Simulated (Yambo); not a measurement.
Quantum ESPRESSO input (LDA, PseudoDojo standard norm-conserving files, scalar-relativistic) whose wavefunctions are converted with p2y:

```
&CONTROL
  calculation = 'nscf'
  pseudo_dir = './pseudo'
  outdir = './out'
/
&SYSTEM
  ibrav = 0
  nat = 9
  ntyp = 3
  ecutwfc = 84.0
  ecutrho = 336.0
  occupations = 'fixed'
  force_symmorphic = .true.
  nbnd = 193
/
&ELECTRONS
  conv_thr = 9.000000000000001e-09
  diago_full_acc = .true.
  diago_thr_init = 1e-08
/
ATOMIC_SPECIES
F 18.9984 F.upf
Si 28.0850 Si.upf
K 39.0983 K.upf
CELL_PARAMETERS angstrom
  0.000000000000   3.990905000000   3.990905000000
  3.990905000000   0.000000000000   3.990905000000
  3.990905000000   3.990905000000   0.000000000000
ATOMIC_POSITIONS crystal
F   0.787080000000   0.212920000000   0.787080000000
F   0.212920000000   0.787080000000   0.212920000000
F   0.787080000000   0.212920000000   0.212920000000
F   0.212920000000   0.787080000000   0.787080000000
F   0.787080000000   0.787080000000   0.212920000000
F   0.212920000000   0.212920000000   0.787080000000
Si   0.000000000000   0.000000000000   0.000000000000
K   0.750000000000   0.750000000000   0.750000000000
K   0.250000000000   0.250000000000   0.250000000000
K_POINTS automatic
1 1 1 0 0 0
```

Yambo's initialisation report on symmetry, reciprocal space, the k grid and the gaps on this mesh:

```
  [02.02] Symmetries
  ==================

  Inversion symmetry    : yes
  Spatial inversion     : yes
  Inversion index       :  25
  K-space Time-reversal : no
  Magnetic symmetries   : no
  Group table correct   : yes
  Symmetries units      :  [cc]

  [02.03] Reciprocal space
  ========================

  nG shells         :   648
  nG charge         :   89193
  nG WFs            :  11191
  nC WFs            :  11191
  G-vecs. in first 64 shells:  [ Number ]
     1    9   15   27   51   59   65   89  113
    137   169   181   229   259   283   307   331   339
    387   411   459   531   537   561   609   645   701
    725   749   821   869   893   941   965  1037  1067
   1139  1211  1243  1291  1363  1411  1459  1471  1591
   1639  1687  1759  1807  1837  1893  1917  1989  2085
   2109  2133  2229  2277  2397  2421  2445  2565  2637
   2685
  ...
  Shell energy in first 64 shells:  [ mHa ]
    0.00000      260.286      347.048      694.095      954.381      1041.14      1388.19      1648.48      1735.24
    2082.29      2342.57      2776.38      3036.67      3123.43      3470.48      3730.76      3817.53      4164.57
    4424.86      4511.62      4858.67      5118.95      5552.76      5813.05      5899.81      6246.86      6507.15
    6593.91      6940.95      7201.24      7288.00      7635.05      7895.34      8329.15      8589.43      8676.19
    9023.24      9283.53      9370.29      9977.62      10064.4      10411.4      10671.7      11105.5      11365.8
    11452.6      11799.6      12059.9      12146.7      12493.7      12754.0      12840.8      13187.8      13448.1
    13881.9      14142.2      14229.0      14576.0      14836.3      14923.1      15270.1      15530.4      15617.1
    15964.2
  ...

  [02.04] K-grid lattice
  ======================

  Compatible Grid is   : 0D
  K lattice UC volume  :  0.289134 [a.u.]

  IBZ K-points                                      :  1
  BZ  K-points                                      :  1

  K/Q-points units:
  rlu = crystal or reduced units; cc = cartesian coordinates; iku = interal k-units

  K [1]          [rlu]:  0.000000  0.000000  0.000000
         WF components:  11191

  [02.05] Energies & Occupations
  ==============================

  [X] === General ===
  [X] Electronic Temperature                        :  0.000000  0.000000 [eV K]
  [X] Bosonic    Temperature                        :  0.000000  0.000000 [eV K]
  [X] Finite Temperature mode                       : no
  [X] El. density                                   :  0.50343E+24 [cm-3]
  [X] Fermi Level                                   :  0.841082 [eV]

  [X] === Gaps and Widths ===
  [X] Conduction Band Min                           :  7.440990 [eV]
  [X] Valence Band Max                              :  0.000000 [eV]
  [X] Filled Bands                                  :   32
  [X] Empty Bands                                   :   33  193
  [X] Direct Gap                                    :  7.440990 [eV]
  [X] Direct Gap localized at k                     :  1
```
The gaps are LDA values on this mesh alone; only operations without fractional translations are kept.

Geometry of the Materials Project entry, not relaxed at this level.
